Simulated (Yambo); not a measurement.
Yambo run on a free-standing MoSe₂ bilayer (symmetry P-3m1, slab cell 29.2 Å high). The wavefunctions are PBE (stringent potentials; Quantum ESPRESSO, PseudoDojo norm-conserving, 104 Ry, scalar-relativistic) ones on a 6×6×1 mesh (62 occupied bands); a = b = 3.2816 Å, c = 29.2000 Å, α = β = 90.00°, γ = 120.00°.

Yambo input:

```
rim_cut
HF_and_locXC
RandQpts= 1000000
RandGvec= 2 Ry
CUTGeo= "slab z"
EXXRLvcs= 104 Ry
VXCRLvcs= 416 Ry
% QPkrange
 1 | 1 | 62 | 63 |
 4 | 4 | 62 | 63 |
 5 | 5 | 62 | 63 |
 7 | 7 | 62 | 63 |
%
```

k points by index: 1 = Γ, 4 = M, 5 = (0.167, 0.167), 7 = K.

Table of the .hf output:

```
#    K-point    Band    Eo [eV]    Ehf [eV]    Vxc [eV]    Vnlxc [eV]
#
    1    62    0.000000    -0.746051    -16.55009    -17.29614
    1    63    2.621125    6.864734    -16.45243    -12.20882
    4    62    -0.790007    -2.629604    -15.25314    -17.09274
    4    63    1.704959    6.444787    -18.46582    -13.72599
    5    62    -0.971820    -2.221213    -16.48149    -17.73088
    5    63    1.111831    4.951462    -15.59668    -11.75705
    7    62    -0.199747    -0.605354    -16.51177    -16.91737
    7    63    1.309548    5.474627    -17.62215    -13.45707
```
Exchange alone, without screening.

Spin-orbit coupling is not included.

Geometry relaxed with PBE+D3(BJ).
